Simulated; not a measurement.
**LiLuP with basis.xc_grid, basis.ecutwfc changed**

All numbers are calculated (PBE, no spin polarisation, no spin-orbit coupling; PAW set soft_2, 420 eV, k-mesh 4×4×4), not measured. These are the settings of the reference run.

Cell:

```
cell
1.0
     6.6373    3.8660    0.0000
    -6.6373    3.8660    0.0000
     0.0000   -3.8660    8.0547
Lu Li P
8 8 8
Direct
  0.8081 0.2652 0.8233
  0.3081 0.7652 0.8233
  0.6919 0.2348 0.1767
  0.1919 0.7348 0.1767
  0.0152 0.0581 0.3233
  0.5152 0.5581 0.3233
  0.4848 0.4419 0.6767
  0.9848 0.9419 0.6767
  0.6635 0.0344 0.4479
  0.1635 0.5344 0.4479
  0.8365 0.4656 0.5521
  0.3365 0.9656 0.5521
  0.2844 0.4135 0.9479
  0.7844 0.9135 0.9479
  0.2156 0.0865 0.0521
  0.7156 0.5865 0.0521
  0.5651 0.8087 0.1238
  0.0651 0.3087 0.1238
  0.9349 0.6913 0.8762
  0.4349 0.1913 0.8762
  0.0587 0.3151 0.6238
  0.5587 0.8151 0.6238
  0.4413 0.1849 0.3762
  0.9413 0.6849 0.3762
```

The reference run of this cell is solved again as a single point with these keys changed:

| key | reference run | changed run |
| --- | --- | --- |
| basis.xc_grid | not typed | 3 |
| basis.ecutwfc | 420 | 58.8 Ry |

Task: Does this change matter?

Result: 

| quantity | reference run | changed run |
| --- | --- | --- |
| energy, changed less reference (meV an atom) | 0 | -0.7 |
| pressure (GPa) | 0.0 | 0.0 |
| largest force (eV/Å) | 0.02 | 0.02 |
| gap on the mesh (eV) | 0.00 | 0.00 |

The results hardly move, so these settings together matter little here. It took 8 iterations from the trained starting density.

Caveats: a single point, atoms not relaxed again.

Run times: of two timed runs behind this (inputs of 24 atoms), the shorter took 22 s of wall time and the longer 31 s, on 8 threads of Arm Neoverse V1. Among them: PBE single point, 22 s. Launch command: `dft run input.yaml --threads 8 --pin off --max-ram 14336MiB --backend cpu --events-out ev --progress --plain --runs-dir out`. The hosts were shared with other jobs. The program was a development build.
